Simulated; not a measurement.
# How far is this CuPt from the hull?

Method: DFT PBE, scalar-relativistic, plane waves, PAW. Settings: cutoff 420 eV, Γ-centred meshes spaced at most about 0.3 Å⁻¹, and about 0.25 Å⁻¹ or finer for metals (2π included), Gaussian smearing. No spin polarisation.

Formation energies are uncorrected and refer to the elements' standard structures at the same level.

These are static total energies at zero pressure. Spin–orbit coupling, which can matter for Pt, is left out.

The competitors are the elements and 3 reference phases of this chemical system (from databases or known types: Cu3Pt, CuPt, CuPt7), relaxed at the same level; other known phases may be missing.

The candidate was reached from: TiCd type (P4/nmm).

```
CELL_PARAMETERS angstrom
2.77261 0.00000 0.00000
0.00000 2.77261 0.00000
0.00000 0.00000 7.19640
ATOMIC_POSITIONS crystal
Cu 0.00000 0.50000 0.38971
Cu 0.50000 0.00000 0.61029
Pt 0.00000 0.50000 0.85756
Pt 0.50000 0.00000 0.14244
```

Problem. Is it stable, and against what?

Solution. Not the lowest form: another structure of the same formula lies lower. Its formation energy is -0.083 eV/atom. The lowest competing phase at this composition is this:

```json
{"phase": "CuPt", "space group": "R-3m (No. 166)", "source": "Materials Project", "share of atoms": "1.0000", "ΔE_f (eV/atom)": "-0.160"}
```

The candidate lies 77 meV/atom above this phase (76 meV/atom from unrounded values). The candidate matches no cell in the subsets of the Crystallography Open Database and the Materials Project at hand. It is metastable at best. Checks: no imaginary mode at Γ (other wave vectors untested).
